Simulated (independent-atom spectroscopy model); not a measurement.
# Angle-resolved photoemission from 3 nm W on Si

Model calculation of the angle-resolved photoelectron peak ratio of a uniform film on a substrate, with effective attenuation lengths from TPP-2M inelastic mean free paths (nominal band gaps) corrected for elastic scattering by the single-scattering albedo, Dirac-Hartree-Slater cross sections, magic-angle geometry in the dipole approximation. Angles are from the surface normal. Film W (18.88 g/cm³) on Si (2.33 g/cm³), photon energy 1253.6 eV, peaks W 4d5/2 (film) and Si 2s (substrate).

Attenuation lengths: 1.09 nm for the film peak in the film, 1.17 nm for the substrate peak in the film and 2.33 nm in the substrate.

The ratio is R = R∞·[1 − exp(−d/(L_f cos θ))]/exp(−d/(L_s cos θ)), with L_f and L_s the first two lengths and R∞ = 5.410 the ratio of the bulk signals, which holds the third.

```
emission angle (°)  film/substrate ratio
                 0                  65.8
                10                  68.6
                20                  78.4
                30                   100
                40                   149
                45                   199
                50                   288
```
